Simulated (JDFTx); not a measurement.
An input for a modified build of JDFTx (Ba(111), CANDLE, water, 0.5 M KCl; bohr, hartree) and the course of its log:

```
lattice \
  8.6392206539 4.3196103175 0.0000000000 \
  0.0000000000 7.4817845486 0.0000000000 \
  0.0000000000 0.0000000000 44.4085639287
coords-type Lattice
ion Ba 0.6666666667 0.6666666667 -0.1557720546 0
ion Ba 0.3333333333 0.3333333333 0.0000000000 0
ion Ba 0.0000000000 0.0000000000 0.1557720546 0
ion-species pseudo/ba_pbe_v1.upf
elec-cutoff 20 100
elec-ex-corr gga-PBE
coulomb-interaction Slab 001
coulomb-truncation-embed 0 0 0
kpoint-folding 6 6 1
elec-smearing Fermi 0.01
elec-n-bands 24
target-mu -0.038219
electronic-scf nIterations 100 energyDiffThreshold 1e-07
fluid LinearPCM
pcm-variant CANDLE
fluid-solvent H2O
fluid-cation K+ 0.5
fluid-anion Cl- 0.5
fluid-minimize nIterations 400 knormThreshold 1e-12
wavefunction read f0.wfns
elec-initial-eigenvals f0.eigenvals
elec-initial-fillings read f0.fillings
fluid-initial-state f0.fluidState
dump-name f0_u0.$VAR
dump End State Ecomponents EigStats BandEigs Forces ElecDensity IonicPositions Fillings Kpoints Dtot FluidDebug BoundCharge FluidDensity
```

```
[one cycle in 5 is shown, and the last three; fluid-solver lines are left out]
	FillingsUpdate:  mu: -0.038219000  nElectrons: 36.723790
SCF: Cycle:  0   G: -72.983969580816932   dG: +2.911e+00   |Residual|: 1.737e-01   |deigs|: 1.178e-06
	FillingsUpdate:  mu: -0.038219000  nElectrons: 38.875192
SCF: Cycle:  5   G: -70.358598747053421   dG: +3.460e-01   |Residual|: 2.339e-01   |deigs|: 1.184e-03
	FillingsUpdate:  mu: -0.038219000  nElectrons: 33.774403
SCF: Cycle: 10   G: -75.247889225513291   dG: -7.679e-01   |Residual|: 9.031e-02   |deigs|: 5.232e-03
	FillingsUpdate:  mu: -0.038219000  nElectrons: 32.847671
SCF: Cycle: 15   G: -75.552590332511087   dG: -2.447e+00   |Residual|: 7.517e-02   |deigs|: 1.556e-02
	FillingsUpdate:  mu: -0.038219000  nElectrons: 34.447782
SCF: Cycle: 20   G: -74.702964962307732   dG: -8.702e+00   |Residual|: 1.169e-01   |deigs|: 3.674e-02
	FillingsUpdate:  mu: -0.038219000  nElectrons: 38.123944
SCF: Cycle: 25   G: -71.487386079916888   dG: +4.411e+00   |Residual|: 2.175e-01   |deigs|: 4.222e-02
	FillingsUpdate:  mu: -0.038219000  nElectrons: 31.276170
SCF: Cycle: 30   G: -75.831035225231503   dG: -1.214e-01   |Residual|: 3.985e-02   |deigs|: 3.569e-03
	FillingsUpdate:  mu: -0.038219000  nElectrons: 32.333811
SCF: Cycle: 35   G: -75.704463374966039   dG: -2.638e-01   |Residual|: 5.509e-02   |deigs|: 2.005e-02
	FillingsUpdate:  mu: -0.038219000  nElectrons: 31.400505
SCF: Cycle: 40   G: -75.860845222479824   dG: -5.665e-02   |Residual|: 4.562e-02   |deigs|: 8.208e-03
	FillingsUpdate:  mu: -0.038219000  nElectrons: 41.929875
SCF: Cycle: 45   G: -65.028141512236942   dG: +1.068e+01   |Residual|: 3.321e-01   |deigs|: 5.495e-02
	FillingsUpdate:  mu: -0.038219000  nElectrons: 30.336749
SCF: Cycle: 50   G: -75.877615477223188   dG: -2.232e-04   |Residual|: 3.253e-02   |deigs|: 1.123e-03
	FillingsUpdate:  mu: -0.038219000  nElectrons: 32.434065
SCF: Cycle: 55   G: -75.559052893758960   dG: +3.185e-01   |Residual|: 6.712e-02   |deigs|: 9.042e-03
	FillingsUpdate:  mu: -0.038219000  nElectrons: 29.737259
SCF: Cycle: 60   G: -75.792044758192048   dG: -8.264e-01   |Residual|: 2.721e-02   |deigs|: 2.022e-02
	FillingsUpdate:  mu: -0.038219000  nElectrons: 31.229951
SCF: Cycle: 65   G: -75.842705916895554   dG: +7.312e-03   |Residual|: 3.829e-02   |deigs|: 9.536e-04
	FillingsUpdate:  mu: -0.038219000  nElectrons: 30.228413
SCF: Cycle: 70   G: -75.891761977677490   dG: -4.170e-02   |Residual|: 2.098e-02   |deigs|: 5.510e-03
	FillingsUpdate:  mu: -0.038219000  nElectrons: 30.089761
SCF: Cycle: 75   G: -75.890624084612696   dG: -1.384e-02   |Residual|: 1.807e-02   |deigs|: 2.902e-03
	FillingsUpdate:  mu: -0.038219000  nElectrons: 36.042628
SCF: Cycle: 80   G: -73.559205468588459   dG: +2.321e+00   |Residual|: 1.526e-01   |deigs|: 2.506e-02
	FillingsUpdate:  mu: -0.038219000  nElectrons: 28.531802
SCF: Cycle: 85   G: -75.315637430753114   dG: -1.576e+00   |Residual|: 5.135e-02   |deigs|: 3.602e-02
	FillingsUpdate:  mu: -0.038219000  nElectrons: 31.385197
SCF: Cycle: 90   G: -75.830861806319419   dG: -3.029e-02   |Residual|: 4.069e-02   |deigs|: 3.470e-03
	FillingsUpdate:  mu: -0.038219000  nElectrons: 28.423836
SCF: Cycle: 95   G: -75.361190680195392   dG: +5.200e-01   |Residual|: 4.998e-02   |deigs|: 1.799e-02
	FillingsUpdate:  mu: -0.038219000  nElectrons: 30.371663
SCF: Cycle: 97   G: -75.868653965625569   dG: -6.776e-01   |Residual|: 1.528e-02   |deigs|: 1.953e-02
	FillingsUpdate:  mu: -0.038219000  nElectrons: 29.548003
SCF: Cycle: 98   G: -75.849437828577010   dG: +1.922e-02   |Residual|: 1.607e-02   |deigs|: 5.448e-03
	FillingsUpdate:  mu: -0.038219000  nElectrons: 29.652592
SCF: Cycle: 99   G: -75.865432699608618   dG: -1.599e-02   |Residual|: 1.504e-02   |deigs|: 8.146e-04
SCF: None of the convergence criteria satisfied after 100 iterations.
IonicMinimize: Iter:   0  G: -75.865432699608618  |grad|_K:  0.000e+00
IonicMinimize: Converged (|grad|_K<1.000000e-04).
```

This run gave no converged result. The electronic loop ended without meeting its threshold, so the last energy, electron count and forces aren't results.
